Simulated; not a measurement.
The relaxed structure here is a generated cell of Cr: the first start was made by a random draw of sites in a space group, and the end was not matched to a known phase here, so it may be hypothetical. Known forms of Cr include space group No. 229.

The end point of a relaxation of Cr. Space group Fddd (No. 70), AFLOW prototype A_oF8_70_a. Calculation: PBEsol (plane waves to 420 eV, PAW, scalar-relativistic).

Space group Fddd, origin choice 1 (No. 70); a = 2.3602 Å, b = 4.8396 Å, c = 7.9482 Å, α = 90.00°, β = 90.00°, γ = 90.00°

| atom | site | symmetry | x | y | z |
|---|---|---|---|---|---|
| Cr | 8a | 222 | 0.0000 | 0.0000 | 0.0000 |
(The calculation used a cell of 2 atoms; values per cell refer to that cell.)

```yaml
volume_per_atom: 11.35 Å³
band_gap: no gap (metallic)
Density of states at the Fermi level: about 0.79 states/eV/atom (0.05 eV Fermi–Dirac broadening, 22×22×22 k-mesh)
shortest_distances: Cr–Cr 2.36 Å
k-mesh: 22×22×22
```

Band energies at high-symmetry points (eV from the Fermi level; labels of this space group; no spin-orbit coupling), from −5 eV up to 0.8 eV:

| point | energies |
|---|---|
| Γ | -4.29 -1.78 -1.57 -0.77 0.45 0.77 0.78 |
| Y | -3.56 -3.56 -2.13 -2.13 -2.01 -2.01 |
| T | -4.31 -4.31 -2.53 -2.53 0.71 0.71 |
| Z | -1.60 -1.60 -1.06 -1.06 0.32 0.32 |
| Σ0 | -3.16 -2.81 -2.55 -2.18 -1.61 -0.76 0.65 0.77 |
| U0 | -3.16 -2.81 -2.55 -2.18 -1.61 -0.76 0.65 0.77 |
| C0 | -3.24 -3.24 -2.98 -2.98 -0.28 -0.28 |
| A0 | -3.24 -3.24 -2.98 -2.98 -0.28 -0.28 |

No spin polarisation in the result. A magnetic state may lie lower.

The relaxation started with no symmetry beyond inversion, but in a cell of only 2 atoms, so distortions that need a larger cell were not tried and the end can still be a saddle point.

It was reached from a disturbed copy of a I4/mmm (No. 139) cell, against which it lies -0.08 eV/atom.
